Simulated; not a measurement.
MgTe:
Space group P6₃/mmc (No. 194); a = b = 4.179 Å, c = 6.814 Å, α = β = 90.00°, γ = 120.00°

| atom | site | symmetry | x | y | z |
|---|---|---|---|---|---|
| Mg | 2a | -3m. | 0.0000 | 0.0000 | 0.0000 |
| Te | 2c | -6m2 | 0.3333 | 0.6667 | 0.2500 |

Relaxed with PBEsol (plane waves, PAW). Indices refer to the conventional cell of P6_3/mmc, a = b = 4.179 Å, c = 6.814 Å, α = β = 90.00°, γ = 120.00°.

**Question.** Simulate the powder diffraction pattern (Cu Kα, λ = 1.54184 Å; lines above 1 %) up to 2θ = 90°.

**Answer.** Simulated powder pattern, Cu Kα, λ = 1.54184 Å (kinematic, ideal powder, no thermal factors, no anomalous dispersion; the 30 strongest lines at most, above 1 %, up to 2θ = 90°):

```tsv
2θ (°)	d (Å)	I/Imax (%)	hkl
24.60	3.619	7.6	(1 0 -1 0)
26.15	3.407	16	(0002)
27.91	3.196	100	(1 0 -1 1)
36.21	2.481	33	(1 0 -1 2)
43.30	2.090	29	(1 1 -2 0)
47.24	1.924	23	(1 0 -1 3)
50.43	1.810	1.1	(2 0 -2 0)
51.29	1.781	15	(1 1 -2 2)
52.31	1.749	17	(2 0 -2 1)
53.81	1.704	5.1	(0004)
57.68	1.598	8.5	(2 0 -2 2)
60.02	1.541	1.3	(1 0 -1 4)
66.01	1.415	8.5	(2 0 -2 3)
70.17	1.341	14	(2 1 -3 1)
71.45	1.320	13	(1 1 -2 4)
74.38	1.275	6.0	(1 0 -1 5)
74.79	1.269	7.6	(2 1 -3 2)
79.44	1.206	4.8	(3 0 -3 0)
82.28	1.172	9.2	(2 1 -3 3)
85.36	1.137	3.7	(3 0 -3 2)
```

The first step of the workflow began from a Materials Project structure, measured or hypothetical; the Crystallography Open Database copy checked does not list it. COD files the formula under space group No. 186. Its standing as an ambient phase is unchecked. The cell was relaxed with PBEsol under the symmetry of its start; whether a distortion lowers the energy is not shown. Spin–orbit coupling is left out wherever it is not named.

Potentials: the later of the program's two PAW sets.
